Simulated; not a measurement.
## How far is this InSbO4 from the hull?

Level of theory: DFT PBE, scalar-relativistic, plane waves, PAW. All cells share a 420 eV cutoff and Γ-centred k meshes spaced at most about 0.3 Å⁻¹ (about 0.25 or finer for metals, 2π included). No spin polarisation.

Formation energies are uncorrected and refer to the elements' standard structures at the same level (O₂ as a molecule).

Temperature and zero-point effects are left out. Weakly bound directions are ill-defined at this level, which has no dispersion term (P6/mmm), and this can change margins and order among such cells. These runs have no spin–orbit coupling, which can matter for Sb.

The competitors are the elements and 16 reference phases of this chemical system (from databases or known types, among them In2O, In2O3, In2Sb, In3Sb, In3Sb5O12, In5Sb3, InO, InO2), relaxed at the same level; other known phases may be missing.

The candidate was reached from: random cell.

Space group P6/mmm (No. 191). a = 3.894 Å, b = 3.894 Å, c = 10.430 Å, α = 90.00°, β = 90.00°, γ = 120.00°
```
atom  site  symmetry       x       y       z
  In    1b     6/mmm  0.0000  0.0000  0.5000
  Sb    1a     6/mmm  0.0000  0.0000  0.0000
   O    2d      -6m2  0.3333  0.6667  0.5000
   O    2c      -6m2  0.3333  0.6667  0.0000
```

**Question.** Is it stable, and against what?

**Answer.** Not the lowest form: another structure of the same formula lies lower. Its formation energy is -0.087 eV/atom. The lowest competing phase at this composition is this:

```csv
phase,space group,source,share of atoms,ΔE_f (eV/atom)
InSbO4,P2_1/c (No. 14),Materials Project,1.0000,-1.438
```

The candidate lies 1.35 eV/atom above this phase. The candidate matches no cell in the subsets of the Crystallography Open Database and the Materials Project at hand. The margin is far too high for a likely synthesis.
